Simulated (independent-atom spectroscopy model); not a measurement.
Angle-resolved photoemission from 0.35 nm W on SiO₂

Simulated: angle-resolved photoelectron peak ratio of a uniform film on a substrate, with effective attenuation lengths from TPP-2M inelastic mean free paths (nominal band gaps) corrected for elastic scattering by the single-scattering albedo, Dirac-Hartree-Slater cross sections, magic-angle geometry in the dipole approximation. Angles are from the surface normal. Film W (19.26 g/cm³) on SiO₂ (2.2 g/cm³), photon energy 1486.7 eV, peaks W 4d5/2 (film) and O 1s (substrate).

Attenuation lengths: 1.27 nm for the film peak in the film, 1.03 nm for the substrate peak in the film and 2.59 nm in the substrate.

The ratio is R = R∞·[1 − exp(−d/(L_f cos θ))]/exp(−d/(L_s cos θ)), with L_f and L_s the first two lengths and R∞ = 2.313 the ratio of the bulk signals, which holds the third.

```
emission angle (°)  film/substrate ratio
                 0                 0.783
                10                 0.797
                20                 0.844
                30                 0.933
                40                  1.09
                45                  1.21
                50                  1.37
                55                  1.59
```
